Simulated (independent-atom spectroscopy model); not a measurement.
Data sheet for GaMo₃ from an independent-atom model

Density 9.857 g/cm³ (from a cell in the Crystallography Open Database); formula mass 358 g/mol; mass fractions Ga 19.5 %, Mo 80.5 %.

**X-ray optical constants.** Computed refractive index n = 1 − δ + iβ (Henke tables, independent atoms, no near-edge structure). The attenuation length counts photoabsorption alone, and no critical angle is given where β exceeds 0.3 δ.

```csv
hν (eV),δ,β,attenuation length (μm),critical angle (°)
277,3.755e-03,7.768e-03,0.0459,–
676.8,2.845e-03,1.530e-03,0.0953,–
877,1.845e-03,6.735e-04,0.167,–
929.7,1.648e-03,5.571e-04,0.191,–
1486.7,6.932e-04,1.768e-04,0.375,2.13
4510.8,8.771e-05,1.358e-05,1.61,0.759
5414.7,6.126e-05,6.960e-06,2.62,0.634
7590,3.099e-05,1.987e-06,6.54,0.451
8830,2.274e-05,1.129e-06,9.90,0.386
24900,2.879e-06,1.602e-07,24.7,0.137
```

The total electron density is 2.61 per Å³.

**Electron-excited X-ray lines.** Line intensities are computed for a thin foil, without absorption or detector efficiency. Only a fixed set of main lines is modelled (Kα, Kβ; from Sc Lℓ, Lη, Lα, Lβ1-4,6,15, Lγ1-3; from Gd Mα and Mβ, which are rough), and Siegbahn partners within 80 eV are merged at their weighted mean. Lines under 0.5 % are left out.

Conditions: 100 keV beam, spectrum up to 20 keV.

Peaks as energy (keV) (assignment, relative intensity): 0.957 (Ga Lℓ, 1.6), 0.984 (Ga Lη, 0.65), 1.098 (Ga Lα1,2, 30.3), 1.125 (Ga Lβ1, 13.8), 1.193 (Ga Lβ3,4, 1.7), 2.016 (Mo Lℓ, 3.8), 2.120 (Mo Lη, 1.1), 2.293 (Mo Lα1,2, 100.0), 2.395 (Mo Lβ1, 35.9), 2.458 (Mo Lβ6, 0.65), 2.467 (Mo Lβ3,4, 7.9), 2.518 (Mo Lβ2,15, 3.4), 2.623 (Mo Lγ1, 1.2), 2.831 (Mo Lγ2,3, 1.2), 9.243 (Ga Kα1,2, 23.9), 10.263 (Ga Kβ1,3, 3.4), 17.374 (Mo Kα2, 11.7), 17.479 (Mo Kα1, 22.4), 19.601 (Mo Kβ1,3, 5.7), 19.965 (Mo Kβ2, 0.87).

**X-ray fluorescence.** Simulated primary fluorescence of a thick homogeneous sample (Sherman equation, xraylib cascade cross sections); no secondary enhancement or detector response. Only a fixed set of main lines is modelled (Kα, Kβ; from Sc Lℓ, Lη, Lα, Lβ1-4,6,15, Lγ1-3; from Gd Mα and Mβ, which are rough), and Siegbahn partners within 80 eV are merged at their weighted mean. Lines under 1 keV or 0.3 % are left out.

Conditions: 12 keV photons, incidence 45°, take-off 45° from the surface.

```csv
energy (keV),assignment,relative intensity,depth (μm)
2.293,"Mo Lα1,2",1.1,0.74
2.395,Mo Lβ1,0.43,0.82
9.243,"Ga Kα1,2",100.0,4.3
10.263,"Ga Kβ1,3",16.3,5.0
```

The depth is the 1/e sampling depth of each line in this geometry.

**Photoelectron survey.** Simulated without chemical shifts from Dirac-Slater cross sections, dipole angular factors and TPP-2M paths; analyser transmission is flat. The TPP-2M gap parameter is set to 0, which shortens the paths if the solid is an insulator. Listed are full shells bound by more than 14 eV, with kinetic energy above 150 eV and area above 1 % of the strongest (a doublet is listed only if both partners pass the cuts on binding and kinetic energy, and then whole if its stronger partner passes 1 %); Auger lines and the 2s levels of N, O and F are left out, and shallow levels are bands in real solids.

Conditions: photon energy 1486.7 eV, 90° between source and analyser.

```csv
binding energy (eV),assignment,relative intensity
18.7,Ga 3d,6.7
35.5,Mo 4p3/2,17.9
37.6,Mo 4p1/2,9.2
63.2,Mo 4s,9.5
100.0,Ga 3p3/2,13.9
103.5,Ga 3p1/2,7.2
159.5,Ga 3s,7.8
227.9,Mo 3d5/2,94.8
231.1,Mo 3d3/2,65.5
394.0,Mo 3p3/2,100.0
411.6,Mo 3p1/2,50.2
506.3,Mo 3s,39.2
1116.4,Ga 2p3/2,52.9
1143.2,Ga 2p1/2,25.9
1299.0,Ga 2s,11.8
```
